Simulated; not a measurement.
Consider the following.

N:
```cif
data_N4
_chemical_formula_sum 'N4'
_space_group_name_H-M_alt 'P63/mmc'
_space_group_IT_number 194
_space_group_name_Hall '-P 6c 2c'
_cell_length_a 4.43295
_cell_length_b 4.43295
_cell_length_c 7.45102
_cell_angle_alpha 90.000
_cell_angle_beta 90.000
_cell_angle_gamma 120.000
loop_
_atom_site_label
_atom_site_type_symbol
_atom_site_symmetry_multiplicity
_atom_site_Wyckoff_symbol
_atom_site_fract_x
_atom_site_fract_y
_atom_site_fract_z
_atom_site_occupancy
N1 N 4 f 0.33333 0.66667 0.17618 1
```

This is the PBEsol-relaxed structure.

### Question
All from PBEsol in a plane-wave PAW code, unless another level is named. Predict the smallest direct gap on the standard path.

### Answer
7.64 eV.

### Question
Next, the band gap?

### Answer
7.44 eV (indirect).

### Question
What about the conduction-band minimum?

### Answer
at K (2 equivalent valleys).

Space group P6_3/mmc. The workflow started from a Materials Project entry (that database holds measured and hypothetical structures alike); the Crystallography Open Database copy checked does not list it. It is not the usual solid phase (space group No. 205). The cell was relaxed with PBEsol under the symmetry of its start; its stability against distortions is not shown here. The substance is a gas or liquid at ambient conditions. A crystal of weakly bound molecules computed without a dispersion correction: the cell and the soft elastic constants depend strongly on that.

Potentials: the later of the program's two PAW sets.
